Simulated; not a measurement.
PbO$_{2}$:
```cif
data_O4Pb2
_chemical_formula_sum 'Pb2 O4'
_space_group_name_H-M_alt 'P42/mnm'
_space_group_IT_number 136
_space_group_name_Hall '-P 4n 2n'
_cell_length_a 4.99785
_cell_length_b 4.99785
_cell_length_c 3.41096
_cell_angle_alpha 90.000
_cell_angle_beta 90.000
_cell_angle_gamma 90.000
loop_
_atom_site_label
_atom_site_type_symbol
_atom_site_symmetry_multiplicity
_atom_site_Wyckoff_symbol
_atom_site_fract_x
_atom_site_fract_y
_atom_site_fract_z
_atom_site_occupancy
Pb1 Pb 2 a 0.00000 0.00000 0.00000 1
O1 O 4 f 0.30763 0.30763 0.00000 1
```

Relaxed with PBEsol.

Q: Decompose the optical modes at the zone centre into irreducible representations, and say which are infrared and Raman allowed.

A: Point group 4/mmm: Γ_opt = A1g + A2g + A2u + B1g + 2B1u + B2g + Eg + 3Eu. Infrared: A2u, Eu. Raman: A1g, B1g, B2g, Eg.

Q: Assign frequencies (DFPT, the unnamed program at the PBEsol level (PAW)).

A: B1g 7, B1u 86, Eu 129, Eu 173, A2g 251, Eg 369, A2u 374, B1u 457, Eu 479, A1g 503, B2g 612 cm⁻¹.

Subscripts of B labels follow the axes of the standard setting.

Space group P4_2/mnm (rutile). Symmetry was held in the PBEsol relaxation; of distortions, only those at the zone centre were tested. A small band overlap can be real or an error of a semilocal functional. As this level gives no gap, phonon frequencies hold no LO–TO term and depend on the k-mesh and smearing (Fermi–Dirac, 0.1 eV here). Spin–orbit coupling is left out wherever it is not named.

Potentials: the later of the program's two PAW sets.
